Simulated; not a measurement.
Mn$_{4}$N:
```
Mn4N
1.0
    3.68565     0.00000     0.00000
    0.00000     3.68565     0.00000
    0.00000     0.00000     3.68565
Mn N
4 1
Cartesian
  0.00000   0.00000   0.00000
  1.84283   1.84283   0.00000
  0.00000   1.84283   1.84283
  1.84283   0.00000   1.84283
  1.84283   1.84283   1.84283
```
The run is spin-polarised; directions of the spins, atom by atom: ↑ ↓ ↓ ↓ 0.

Relaxed with PBEsol. Special points in fractions of this cell's reciprocal vectors: Γ (0.000, 0.000, 0.000); X (0.000, 0.500, 0.000); M (0.500, 0.500, 0.000); R (0.500, 0.500, 0.500).

Problem. List the band energies nearest the Fermi level at these points for PBEsol (plane waves, PAW).

Solution. In eV from the Fermi level; about four levels below and three above (degenerate sets whole), none deeper than 8.9 eV; points with the same levels are listed once.

```tsv
k	below	above
Γ ↑	-1.79 -1.79 -1.79 -0.35 -0.35	0.33 0.33 1.23 1.23 1.23
X ↑	-2.05 -2.05 -1.58 -0.70 -0.07	0.08 0.08 0.14
M ↑	-1.29 -1.29 -0.61 -0.61 -0.24	0.01 0.74 1.03
R ↑	-1.29 -1.29 -1.29 -0.49 -0.49 -0.49	0.17 0.17 0.17
Γ ↓	-1.34 -1.34 -1.34 -0.56 -0.56	0.96 0.96 0.96
X ↓	-0.99 -0.61 -0.61 -0.61	0.12 0.34 0.34
M ↓	-1.20 -0.52 -0.37 -0.23	0.91 0.91 1.07
R ↓	-0.92 -0.92 -0.32 -0.32 -0.32	0.87 0.87 0.87
```

Space group Pm-3m. The first step of the workflow began from a Materials Project structure, measured or hypothetical; the Crystallography Open Database copy checked does not list it. Whether it is the stable phase at ambient conditions was not checked. The PBEsol relaxation kept the cubic symmetry of its start, which this spin order does not lower; its stability against distortions is not shown here. Magnetic state: ferrimagnetic, chosen from 5 collinear starts compared on coarse meshes (ties went to the first, and starts can fall back to one state), not a proven ground state. The volume lies well below the measured one of this phase: another minimum, or an error of the functional. No Hubbard U is applied.

Potentials: the earlier of the program's two PAW sets. The files were generated under PBE; for other functionals the program regenerates the frozen cores, and for LDA and PBEsol the local potential too.
